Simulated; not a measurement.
**fluorite-structured RaCl2**

Level of theory: DFT, PBE with spin–orbit coupling, two-component spinors; plane waves to 600 eV with PAW datasets, Γ-centred 6×6×6 mesh, 0.05 eV Gaussian smearing; PAW files: the program's generated set soft_2.

```
Ra Cl
1.0
     0.00000    3.78016    3.78016
     3.78016    0.00000    3.78016
     3.78016    3.78016    0.00000
Ra Cl
1 2
Cartesian
  0.0000 0.0000 0.0000
  1.8901 1.8901 1.8901
  5.6702 5.6702 5.6702
```

The start was a prototype's sites filled with these elements, not a measured cell.

Cell and atoms are those of this level's equilibrium.

The cell has space group Fm-3m (read at 0.01 Å). In it the stress is 0.00, 0.00, 0.00, 0.00, 0.00, 0.00 GPa and the largest force component 0.000 eV/Å. Each change below starts from this cell, without further relaxation. Stress is in GPa, positive in compression, in the order xx, yy, zz, yz, xz, xy; energies are counted from the cell above.

What happens when atom 2 (Cl) is moved by 0.02 Å along z?

The energy changes by 0.4 meV per cell, and the force on it along the shift is -0.0395 eV/Å (−F/u = 1.97 eV/Å²). Stress: 0.00, 0.00, 0.00, 0.00, 0.00, -0.07.
```
atom  Fx (eV/Å)     Fy      Fz
 Ra1      0.000  0.000   0.023
 Cl2      0.000  0.000  -0.039
 Cl3      0.000  0.000   0.016
```

What stress follows from an engineering strain of 3 % in zz, atoms carried along?

-0.48, -0.48, -1.28, 0.00, 0.00, 0.00 GPa; the energy changes by 13.2 meV per cell. The gap on the mesh goes from 5.10 eV to 4.95 eV.
The change of the stress over the strain gives a clamped-atom stiffness of about 43 GPa for this component, a secant value that lies under the elastic constant in tension and over it in compression, by several per cent for each per cent of strain.
In a harmonic crystal the energy would rise by V(½Cε² − σ₀ε), with σ₀ the stress of the unstrained cell, = 13.0 meV, which matches.

Kohn–Sham gaps of semilocal functionals lie under measured ones, often by a third or more.

Time and hardware: 3 timed runs behind this (inputs of 3 atoms) took 49 to 88 s of wall time each, on 4 threads (processor not recorded). The program was a development build.
